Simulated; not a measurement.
Al2Te3:
```xyz
5
Lattice="4.0875 0.0000 0.0000 -2.0437 3.5399 0.0000 0.0000 0.0000 40.0000" Properties=species:S:1:pos:R:3 pbc="T T F"
Te     2.0437     1.1800    16.5817
Al     0.0000     0.0000    17.8219
Te     0.0000     0.0000    20.3599
Al     0.0000     2.3599    22.0552
Te     2.0437     1.1800    23.4183
```
The layer is periodic in x and y and isolated along z.

Relaxed with r²SCAN+D4.

Q: All from r²SCAN+D4 in a plane-wave PAW code, unless another level is named. Give the ionisation potential (Kohn–Sham).

A: 5.85 from the upper, 4.41 eV from the lower vacuum level.

Q: And the gap with spin–orbit coupling?

A: 1.15 eV.

Q: Predict the hole effective mass with spin–orbit coupling, in the valley at Γ.

A: band 1: 0.45 mₑ; band 2: 0.42 mₑ.

Q: Next, the electron affinity (Kohn–Sham)?

A: 4.63 from the upper, 3.19 eV from the lower vacuum level.

Q: Give the electron effective mass with spin–orbit coupling, in the valley on the Γ–M line, 91 % of the way from Γ.

A: 0.21 along x, 0.91 along y (mₑ).

Space group P3m1 (polar In2Se3 (zinc-blende-like)-type). The layer was typed in or built on a layer type; whether it exists free-standing was not checked. The r²SCAN+D4 relaxation kept the symmetry of its start; its stability against distortions is not shown here. Scalar-relativistic: spin–orbit coupling is off unless named, which matters more the heavier the elements.

Potentials: the later of the program's two PAW sets.
